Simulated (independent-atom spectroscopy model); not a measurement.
Model calculation of the refractive index n = 1 − δ + i β from Henke atomic scattering factors, independent atoms; the tables cover 30 eV to 30 keV.

The intended calculation: RbSrSiHO₄, density 3.702 g/cm³, photon energy 9251.7 eV.

Problem. This was typed. What does the program do?

```yaml
formula: Rb4SrSiHO
density: 3.702   # g/cm3
photon_energy: 9251.7   # eV
```

Solution. It runs and returns δ = 7.792e-06, β = 2.543e-07. The atom counts were typed in reverse order, Rb₄SrSiHO for RbSrSiHO₄. The sound input gives δ = 8.170e-06 and β = 2.055e-07.
